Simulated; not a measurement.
Input for the program (plane-wave DFT, PAW):

```yaml
crystal:
  lattice:
    - [0.0, 2.6186688, 2.6186688]
    - [2.6186688, 0.0, 2.6186688]
    - [2.6186688, 2.6186688, 0.0]
  atoms:
    - { symbol: Be, position: [0.75, 0.75, 0.75] }
    - { symbol: Be, position: [0.25, 0.25, 0.25] }
    - { symbol: Si, position: [0.0, 0.0, 0.0] }
basis:
  ecutwfc: 420
kpoints:
  mp_grid: { grid: [14, 14, 14] }
hamiltonian:
  xc: lda
scf:
  occupations: { method: gaussian, width: 0.1 }
output:
  forces: true
  stress: true
  eigenvalues: true
  populations: true
```

Run as
```bash
dft run input.yaml --threads 1 --pin off --max-ram 1331MiB --backend cpu --events-out ev --progress --plain --runs-dir out
```

The calculation used DFT LDA, scalar-relativistic, plane waves, PAW.

From the run's log, abridged (iterations and final results):

```
SCF iter   1: F=—  HF=-784.399548 eV  |F-HF|=—  |Δ(HF+E_count)|=         —  Δρ=3.58e-3  dr2=3.97e-3  ethr=1.77e-3  ⟨swp⟩=5.2  Hψ=6842  notcnv=0
SCF iter   2: F=—  HF=-784.398845 eV  |F-HF|=—  |Δ(HF+E_count)|=   7.04e-4  Δρ=2.01e-3  dr2=1.16e-3  ethr=4.97e-5  ⟨swp⟩=1.0  Hψ=1666  notcnv=0
SCF iter   3: F=—  HF=-784.398770 eV  |F-HF|=—  |Δ(HF+E_count)|=   7.43e-5  Δρ=3.34e-4  dr2=5.67e-5  ethr=1.45e-5  ⟨swp⟩=1.0  Hψ=831  notcnv=0
SCF iter   4: F=—  HF=-784.398755 eV  |F-HF|=—  |Δ(HF+E_count)|=   1.49e-5  Δρ=3.43e-5  dr2=1.59e-7  ethr=7.08e-7  ⟨swp⟩=2.6  Hψ=1223  notcnv=0
SCF iter   5: F=-784.398755 eV  HF=-784.398755 eV  |F-HF|=5.34e-9  |Δ(HF+E_count)|=   2.19e-7  Δρ=4.68e-6  dr2=1.23e-8  ethr=1.99e-9  ⟨swp⟩=2.1  Hψ=1238  notcnv=0
SCF iter   6: F=-784.398755 eV  HF=-784.398755 eV  |F-HF|=1.40e-10  |Δ(HF+E_count)|=   1.83e-9  Δρ=5.96e-7  dr2=2.08e-10  ethr=1.53e-10  ⟨swp⟩=2.0  Hψ=2847  notcnv=0
SCF 1 converged in 6 iterations: F = -784.398755 eV  dr2 = 2.08e-10
SCF converged after 6 iterations
Free energy (F): -784.398755 eV
Harris-Foulkes:  -784.398755 eV  (|F-HF|=1.40e-10)
Internal energy: -784.396258 eV  (E = F + TS)
E sigma→0 (E₀):  -784.397507 eV
Entropy (-TS):   -0.002497 eV (-0.832 meV/atom)
Fermi energy:    7.500207 eV
--- Per-component energies (eV) ---
  E_band       = 16.368436
  E_kinetic    = 81.213373
  E_local      = -20.546146  (includes V_loc(G=0)·N_el)
  E_nonlocal   = 36.909286
  E_hartree    = 6.634142
  E_xc         = -93.650818
  E_vxc        = -88.344945  (∫ρ·V_xc dr)
  E_paw        = -596.570127  (= ΣΔE_a)
  E_vpaw       = -6.131470  (= ΣTr[D̂ρ^β])
  E_aug_tail   = 0.000004  (compensation charges beyond the density's cutoff)
  E_ewald      = -198.530877
  E_core_change = 0.144905  (= ΣΔE_core)
  E_smearing   = -0.002497  (= −TS)
--- Forces (eV/Å), atoms counted from 1 ---
  atom   1  Be     0.00000000     0.00000000     0.00000000
  atom   2  Be     0.00000000     0.00000000     0.00000000
  atom   3  Si     0.00000000     0.00000000     0.00000000
--- Stress (GPa, compression-positive) ---
       -1.465061       0.000000       0.000000
        0.000000      -1.465061       0.000000
        0.000000       0.000000      -1.465061
  P = ⅓ Tr σ = -1.4651 GPa (-14.651 kbar)
--- Band table (eV; the first three rows and the last of 104) ---
  k-point 0: bands = ["-4.6958", "7.7949", "7.7949", "7.7949", "8.2879", "8.2879", "8.2879", "13.6139"]
  k-point 1: bands = ["-4.6288", "6.7158", "7.4380", "7.4380", "8.6734", "8.6734", "9.0703", "13.7290"]
  k-point 2: bands = ["-4.4290", "5.3109", "6.9899", "6.9899", "9.1390", "9.1390", "9.6607", "13.6156"]
  k-point 103: bands = ["-1.0809", "1.6573", "2.1421", "2.3188", "10.0594", "11.2644", "11.5728", "13.2968"]
--- Löwdin populations: 3 sites ---
  site symbol q [e]
     0     Be      0.5890
     1     Be      0.5890
     2     Si      6.1069
  spilling = 0.089384 (of n_electrons = 8.000000)
```

The calculation finished and met its thresholds.

Cost: the LDA single point behind this (3 atoms in its input) took 2.9 s on one thread (processor not recorded). The program was a development build.
